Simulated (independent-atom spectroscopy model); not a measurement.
Ce₃Th₃O₁₁: electron-excited X-ray lines

Material: Ce₃Th₃O₁₁, density 8.205 g/cm³ (from a DFT-relaxed cell). Calculated thin-foil intensities (RBEB ionisation, xraylib yields and rates) for an ideal detector. Only a fixed set of main lines is modelled (Kα, Kβ; from Sc Lℓ, Lη, Lα, Lβ1-4,6,15, Lγ1-3; from Gd Mα and Mβ, which are rough), and Siegbahn partners within 80 eV are merged at their weighted mean. Lines under 0.5 % are left out.

Input settings:

```yaml
task: "edx"
elements: ["Ce", "Th", "O"]
counts: [3, 3, 11]
density: 8.205   # g/cm^3
beam_energy: 200.0   # keV
range_end: 20   # keV
```

Conditions: 200 keV beam, spectrum up to 20 keV.

```
energy (keV)  assignment  relative intensity
       0.525     O Kα1,2               100.0
       2.996    Th Mα1,2                97.3
       3.147       Th Mβ                56.9
       4.289       Ce Lℓ                 2.0
       4.730       Ce Lη                0.61
       4.838    Ce Lα1,2                50.1
       5.263      Ce Lβ1                22.2
       5.276      Ce Lβ4                 3.4
       5.363      Ce Lβ3                 5.1
       5.613   Ce Lβ2,15                 8.1
       6.054      Ce Lγ1                 3.7
       6.335    Ce Lγ2,3                 2.0
      11.118       Th Lℓ                 2.8
      12.809      Th Lα2                 4.8
      12.968      Th Lα1                42.1
      14.970      Th Lβ6                0.71
      15.619   Th Lβ2,15                 9.6
      15.641      Th Lβ4                 2.0
      16.202      Th Lβ1                15.0
      16.426      Th Lβ3                 1.9
      18.980      Th Lγ1                 3.3
      19.304      Th Lγ2                0.55
      19.505      Th Lγ3                0.57
```

Question: How do the shares of the listed intensity compare with the atomic fractions?

Answer: Th: 54.6 % of the intensity, 17.6 % of the atoms; O: 23.0 % of the intensity, 64.7 % of the atoms; Ce: 22.3 % of the intensity, 17.6 % of the atoms. Ionisation cross sections and fluorescence yields differ from line to line.
